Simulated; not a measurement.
A starting guess for Te:

```yaml
crystal:
  lattice:
    - [0.00000, 3.41863, 3.41863]
    - [3.41863, 0.00000, 3.41863]
    - [3.41863, 3.41863, 0.00000]
  atoms:
    - { symbol: Te, position: [0.00000, 0.00000, 0.00000] }
    - { symbol: Te, position: [0.25000, 0.25000, 0.25000] }
```

What pressure does DFT-r²SCAN with PAW potentials find here?

4.7 GPa.

Cell and atoms are relaxed under the start's symmetry. What changes?

The volume grows by 14.3 % and the energy changes by -76 meV/atom; space group Fd-3m. Structure at the end of this first relaxation, on a coarse k-mesh:
```yaml
crystal:
  lattice:
    - [0.00000, 3.57413, 3.57413]
    - [3.57413, 0.00000, 3.57413]
    - [3.57413, 3.57413, 0.00000]
  atoms:
    - { symbol: Te, position: [0.00000, 0.00000, 0.00000] }
    - { symbol: Te, position: [0.25000, 0.25000, 0.25000] }
```

The start of the workflow was typed in or built on a structure type; neither database checked (COD, Materials Project) lists it. It is not the phase usual at ambient conditions (space group No. 152). Symmetry was held in the r²SCAN relaxation; whether a distortion lowers the energy is not shown. Scalar-relativistic: spin–orbit coupling is off unless named, which matters more the heavier the elements.

Potentials: the later of the program's two PAW sets.
